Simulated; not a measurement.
Each is relaxed and computed with plane-wave PAW PBE. Which is the only metal?
A. AlGaAs2, P-4m2 (Pearson symbol tP8)
B. AlN, wurtzite
C. AlRu2C, P6_3/mmc (Al on 2d, Ru on 4f, C on 2a)
D. AlP, P6_222 (Al on 3d, P on 3c)

C, AlRu2C, P6_3/mmc (Al on 2d, Ru on 4f, C on 2a). AlRu2C: metal; AlGaAs2: gap 0.90 eV (direct); AlP: gap 0.95 eV (indirect); AlN: gap 4.04 eV (direct). Typed or built starts, not in the databases checked: AlRu2C, P6_3/mmc (Al on 2d, Ru on 4f, C on 2a); AlGaAs2, P-4m2 (Pearson symbol tP8); AlP, P6_222 (Al on 3d, P on 3c). Not the usual ambient phase: AlP, P6_222 (Al on 3d, P on 3c). All cells were relaxed under the symmetry of their starts (and spin orders); stability against distortions was not tested throughout. Rows with no word on spin ran without spin polarisation. Spin–orbit coupling is left out wherever it is not named.

Potentials: the earlier of the program's two PAW sets.
